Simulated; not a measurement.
Relaxed sheet of Ta2NO2 (a trial structure of the M2XT2 fcc type):

```yaml
crystal:
  lattice:
    - [3.11763, 0.00000, 0.00000]
    - [-1.55881, 2.69995, 0.00000]
    - [0.00000, 0.00000, 34.00000]
  periodic: [true, true, false]
  atoms:
    - { symbol: Ta, position: [0.33333, 0.66667, 0.53505] }
    - { symbol: Ta, position: [0.66667, 0.33333, 0.46495] }
    - { symbol: N, position: [0.00000, 0.00000, 0.50000] }
    - { symbol: O, position: [0.66667, 0.33333, 0.56705] }
    - { symbol: O, position: [0.33333, 0.66667, 0.43295] }
```

All numbers below come from an electronic-structure code, DFT PBE+D3(BJ), scalar-relativistic, plane waves, PAW. Cutoff 420 eV; k points 15×15×1 on the computed 5-atom cell (Γ-centred); Gaussian smearing, width 0.10 eV; no spin polarisation. The sheet is isolated along c (Coulomb cut-off).

Atoms relax at each strain; stress is positive in compression. Unstrained: gap none (metal or semimetal), thickness 4.559 Å.

Under biaxial strain:

```csv
strain (%),ΔE (meV/cell),σxx (N/m),σyy (N/m),gap,thickness (Å)
-4,321.4,16.49,16.49,none (metal or semimetal),4.767
-2,?,?,?,?,?
+2,73.0,-6.64,-6.64,none (metal or semimetal),4.465
+4,280.7,-12.28,-12.28,none (metal or semimetal),4.374
+7,805.7,-18.76,-18.76,none (metal or semimetal),4.231
```

(1) Fill in the missing row.

Spin-orbit coupling is left out, which matters for the bands of heavy elements. Spin polarisation was left out, and a magnetic state may lie lower.

Results:

(1) ΔE (meV/cell): 77.7, σxx (N/m): 7.70, σyy (N/m): 7.70, gap: none (metal or semimetal), thickness (Å): 4.659.

Wall times with 5 atoms in the input, where recorded: PBE+D3(BJ) cell relaxation, 61 s; PBE+D3(BJ) relaxation (5 runs), 60 to 77 s each. They ran on one thread (processor not recorded). The times give a sense of scale, and aren't a controlled comparison. The program was a development build.
